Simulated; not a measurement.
InSb (space group Cmcm)

```
InSb
1.0
    2.97659    -3.08674     0.00000
    2.97659     3.08674     0.00000
    0.00000     0.00000    17.20242
In Sb
6 6
Direct
  0.05902   0.94098   0.25000
  0.94098   0.05902   0.75000
  0.39618   0.60382   0.41341
  0.60382   0.39618   0.58659
  0.60382   0.39618   0.91341
  0.39618   0.60382   0.08659
  0.55500   0.44500   0.25000
  0.44500   0.55500   0.75000
  0.89608   0.10392   0.42329
  0.10392   0.89608   0.57671
  0.10392   0.89608   0.92329
  0.89608   0.10392   0.07671
```

The slice is a (001) plane (indices of the conventional cell) through the point (0.445, 0.555, 0.750) (fractional), spanned by u = [110] and v = [1 -1 0] in vectors of this cell: u (5.95 Å) and v (6.17 Å, at 90° to u). It covers one period; positions are fractions (u, v).

All values below come from LDA (plane waves to 420 eV, PAW, scalar-relativistic). k mesh 9×9×3. Inside the PAW spheres the values are not all-electron values, and peaks at nuclei hang on which shells count as valence. InSb was relaxed with its symmetry unable to fall. Spin-orbit coupling is left out, though Sb is heavy. This structure of InSb comes from the Materials Project and wasn't matched to a measured cell, so whether it has been observed is unchecked; the measured ambient cells at hand have space group No. 216.

Three fields on this plane, each scaled to ten steps between its own extremes (0 low, 9 high; the total valence density on a logarithmic scale, the potential cut 8 eV below its top; x marks points blanked near nuclei; v = 0 in the bottom row):

Map A
```
|xxxxxx04530xxxxxxxxxx03540xxxxx|
|xxxxx015540xxxxxxxxxx045510xxxx|
|xxxxx0366520xxxxxxxx0256630xxxx|
|xxxx025776400xxxxxx004677520xxx|
|xx002578886400xxxx004688875200x|
|0013578998864210012468899875310|
|4456789999886544445688999987654|
|6667899999987665566789999998766|
|5566789999886544445688999987665|
|1234678998764200002467899876432|
|x00036788763000xx00036788763000|
|xxxx036776300xxxxxx003677630xxx|
|xxxxx0466500xxxxxxxx0056640xxxx|
|xxxxx025530xxxxxxxxxx035520xxxx|
|xxxxxx14520xxxxxxxxxx02541xxxxx|
|xxxxxx04410xxxxxxxxxx01440xxxxx|
|xxxxxx14520xxxxxxxxxx02541xxxxx|
|xxxxx025530xxxxxxxxxx035520xxxx|
|xxxxx0466500xxxxxxxx0056640xxxx|
|xxxx025776400xxxxxx004677520xxx|
|xx0025788863000xx0003688875200x|
|0023578999864200002468999875320|
|4456789999987554455789999987654|
|5567889999987766667789999988765|
|4456789999987655556789999987654|
|0013578999875321123578999875310|
|xx0015788864200xx0024688875100x|
|xxxx015777410xxxxxx014777510xxx|
|xxxxx0366520xxxxxxxx0256630xxxx|
|xxxxx014540xxxxxxxxxx045410xxxx|
|xxxxxx04530xxxxxxxxxx03540xxxxx|
|xxxxxx03420xxxxxxxxxx02430xxxxx|
```

Map B
```
|xxxxxx89743xxxxxxxxxx34798xxxxx|
|xxxxx699743xxxxxxxxxx347996xxxx|
|xxxxx7996433xxxxxxxx3346997xxxx|
|xxxx789754333xxxxxx333457987xxx|
|xx678875333323xxxx323333578876x|
|8888874211233333333332112478888|
|9988642100123444444321001246889|
|7665421000134567765431000124566|
|4443310001246788887642100013344|
|2233321112467777777764211123332|
|x33223223567665xx56676532232233|
|xxxx333457765xxxxxx567754333xxx|
|xxxxx3357876xxxxxxxx6787533xxxx|
|xxxxx335897xxxxxxxxxx798533xxxx|
|xxxxxx36997xxxxxxxxxx79963xxxxx|
|xxxxxx36997xxxxxxxxxx79963xxxxx|
|xxxxxx36997xxxxxxxxxx79963xxxxx|
|xxxxx336897xxxxxxxxxx798633xxxx|
|xxxxx3358986xxxxxxxx6898533xxxx|
|xxxx333468976xxxxxx679864333xxx|
|xx3323334688776xx6778864333233x|
|3333332123688888888886321233333|
|4444321001357899998753100123444|
|7665421000134567765431000124566|
|8887531000123444444321000135788|
|7777753211223332233322112357777|
|xx6677642233233xx3323322467766x|
|xxxx677644323xxxxxx323446776xxx|
|xxxxx6886433xxxxxxxx3346886xxxx|
|xxxxx689743xxxxxxxxxx347986xxxx|
|xxxxxx89743xxxxxxxxxx34798xxxxx|
|xxxxxx89743xxxxxxxxxx34798xxxxx|
```

Map C
```
|xxxxxx86668xxxxxxxxxx86668xxxxx|
|xxxxx976567xxxxxxxxxx765679xxxx|
|xxxxx8654569xxxxxxxx9654568xxxx|
|xxxx865434579xxxxxx975434568xxx|
|xx986543223568xxxx865322345689x|
|8876532111234677776432111235678|
|6654321000123456654321000123456|
|5543210000123455554321000012345|
|5543210000134566665431000012345|
|7665321111345678876543111123566|
|x98753222345789xx98754322235789|
|xxxx754334579xxxxxx975433457xxx|
|xxxxx7544579xxxxxxxx9754457xxxx|
|xxxxx865568xxxxxxxxxx865568xxxx|
|xxxxxx76679xxxxxxxxxx97667xxxxx|
|xxxxxx76679xxxxxxxxxx97667xxxxx|
|xxxxxx76679xxxxxxxxxx97667xxxxx|
|xxxxx965668xxxxxxxxxx866569xxxx|
|xxxxx7555679xxxxxxxx9765557xxxx|
|xxxx864334679xxxxxx976433468xxx|
|xx9764322346789xx9876432234679x|
|7765431112345678876543211134567|
|6554321001134566665431100123455|
|5554310000123455554321000013455|
|6654321000123455554321000123456|
|8776532111234566665432111235677|
|xx9865322234679xx9764322235689x|
|xxxx865433468xxxxxx864334568xxx|
|xxxxx8654568xxxxxxxx8654568xxxx|
|xxxxx976567xxxxxxxxxx765679xxxx|
|xxxxxx86668xxxxxxxxxx86668xxxxx|
|xxxxxx87679xxxxxxxxxx97678xxxxx|
```

Assign the maps to these fields: electron localisation function (ELF); valence electron density; electrostatic potential energy of an electron, from the cell's mean.

A is the electrostatic potential energy of an electron, from the cell's mean; B is the electron localisation function (ELF); C is the valence electron density.
